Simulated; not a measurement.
Sr$_{4}$GaSi$_{3}$ (space group Pmm2)

```yaml
crystal:
  lattice:
    - [4.14618, 0.00000, 0.00000]
    - [0.00000, 4.78769, 0.00000]
    - [0.00000, 0.00000, 11.51683]
  atoms:
    - { symbol: Sr, position: [0.00000, 0.00000, 0.36447] }
    - { symbol: Sr, position: [0.00000, 0.50000, 0.85905] }
    - { symbol: Sr, position: [0.50000, 0.50000, 0.13933] }
    - { symbol: Sr, position: [0.50000, 0.00000, 0.63869] }
    - { symbol: Ga, position: [0.00000, 0.00000, 0.06275] }
    - { symbol: Si, position: [0.00000, 0.50000, 0.56294] }
    - { symbol: Si, position: [0.50000, 0.50000, 0.43949] }
    - { symbol: Si, position: [0.50000, 0.00000, 0.93327] }
```

The slice is a (001) plane (indices of the conventional cell) through the point (0.500, 0.500, 0.440) (fractional), which is the map's origin (u = v = 0), spanned by u = [100] and v = [010] in vectors of this cell: u (4.15 Å) and v (4.79 Å, at 90° to u). It covers one period; positions are fractions (u, v).

Level of theory: r2SCAN (plane waves to 500 eV, PAW, scalar-relativistic). k mesh 11×10×4. Inside the PAW spheres the values are not all-electron values, and peaks at nuclei hang on which shells count as valence. Sr4GaSi3 was relaxed with its symmetry unable to fall. This structure of Sr4GaSi3 comes from the Materials Project and wasn't matched to a measured cell, so whether it has been observed is unchecked.

Problem. Sketch the valence electron density on this plane as a map.

Solution. 
```
|112244666666665555444444444444445555666666664422|
|444455667766665555444444444444445555666677665544|
|666666777766665555444444444444445555666677776666|
|777777776666555544443333333333444455556666777777|
|777777666655554444333333333333334444555566667777|
|666666665555444433333333333333333344445555666666|
|555555555544443333333333333333333333444455555555|
|555544444433333333333344444433333333333344444455|
|444444333333333333444455555544443333333333334444|
|333333333322333344556666666666554433332233333333|
|222222222222334455667777887777665544332222222222|
|222222222222334455778888998888775544332222222222|
|111111111122334466778899999988776644332211111111|
|111111111122335566889999999999886655332211111111|
|111111111122334466778899999988776644332211111111|
|222222222222334455778888998888775544332222222222|
|222222222222334455667777887777665544332222222222|
|333333333322333344556666666666554433332233333333|
|444444333333333333444455555544443333333333334444|
|555544444433333333333344444433333333333344444455|
|555555555544443333333333333333333333444455555555|
|666666665555444433333333333333333344445555666666|
|777777666655554444333333333333334444555566667777|
|777777776666555544443333333333444455556666777777|
|666666777766665555444444444444445555666677776666|
|444455667766665555444444444444445555666677665544|
|112244666666665555444444444444445555666666664422|
|001144666677666655554444444444555566667766664411|
```
Scale: ten equal steps from -1.51 (start of '0') to 0.03 (end of '9'), in the order '0123456789'. Values: log₁₀ of the valence density in e/Å³. The map has 24 points along u (two characters each, u = 0 at the left) and 28 along v (v = 0 in the bottom row). The scale is logarithmic, as a density can span decades between atoms and voids.
